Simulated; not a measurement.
CdSiP₂:
```yaml
crystal:
  lattice:
    - [-2.79322, 2.79322, 5.22982]
    - [2.79322, -2.79322, 5.22982]
    - [2.79322, 2.79322, -5.22982]
  atoms:
    - { symbol: Cd, position: [0.75000, 0.25000, 0.50000] }
    - { symbol: Cd, position: [0.00000, 0.00000, 0.00000] }
    - { symbol: Si, position: [0.25000, 0.75000, 0.50000] }
    - { symbol: Si, position: [0.50000, 0.50000, 0.00000] }
    - { symbol: P, position: [0.16594, 0.12500, 0.54094] }
    - { symbol: P, position: [0.58406, 0.62500, 0.45906] }
    - { symbol: P, position: [0.37500, 0.83406, 0.95906] }
    - { symbol: P, position: [0.87500, 0.41594, 0.04094] }
```

Relaxed with DFT-LDA with PAW potentials. Indices refer to the conventional cell of I-42d, a = 5.586 Å, b = 5.586 Å, c = 10.460 Å, α = 90.00°, β = 90.00°, γ = 90.00°.

Task: Simulate the powder diffraction pattern (Fe Kα, λ = 1.93735 Å; lines above 1 %) up to 2θ = 90°.

Result: Simulated powder pattern, Fe Kα, λ = 1.93735 Å (kinematic, ideal powder, no thermal factors, no anomalous dispersion; the 30 strongest lines at most, above 1 %, up to 2θ = 90°):

```tsv
2θ (°)	d (Å)	I/Imax (%)	hkl
22.67	4.928	32	(101)
35.79	3.152	100	(112)
38.23	2.958	16	(103)
40.58	2.793	11	(200)
43.49	2.615	4.1	(004)
46.99	2.430	19	(211)
56.98	2.031	6.8	(213)
58.74	1.975	19	(220)
59.27	1.959	4.6	(105)
60.99	1.909	35	(204)
63.79	1.833	5.3	(301)
70.73	1.674	27	(312)
74.31	1.604	3.1	(215)
74.80	1.595	12	(116)
75.85	1.576	4.0	(224)
78.40	1.533	1.6	(321)
84.30	1.443	1.1	(107)
86.34	1.416	4.9	(323)
87.83	1.397	6.1	(400)
```

The LDA relaxation kept the symmetry of its start.

Potentials: the later of the program's two PAW sets.
